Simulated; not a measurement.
Task: ZrGeS in space group P4/nmm (No. 129; Zr on 2c, S on 2c, Ge on 2a) is relaxed with the unnamed program at the r²SCAN level (PAW). What lattice parameters of the conventional cell result?

Result: a = 3.640 Å, c = 8.064 Å.

Task: Give the free coordinates with the occupied sites.

Result: In one choice of origin and axes:

| atom | site | symmetry | x | y | z |
|---|---|---|---|---|---|
| Zr | 2c | 4mm | 0.0000 | 0.5000 | 0.2747 |
| S | 2c | 4mm | 0.5000 | 0.0000 | 0.3784 |
| Ge | 2a | -4m2 | 0.0000 | 0.0000 | 0.0000 |

Task: Is it a metal or does it have a gap at this level?

Result: No gap at this level.

The workflow started from an entry of the Crystallography Open Database (COD). Whether it is the stable phase at ambient conditions was not checked. The r²SCAN relaxation kept the symmetry of its start; whether a distortion lowers the energy is not shown. The run is not spin-polarised. Scalar-relativistic: spin–orbit coupling is off unless named, which matters more the heavier the elements.

Potentials: the later of the program's two PAW sets.
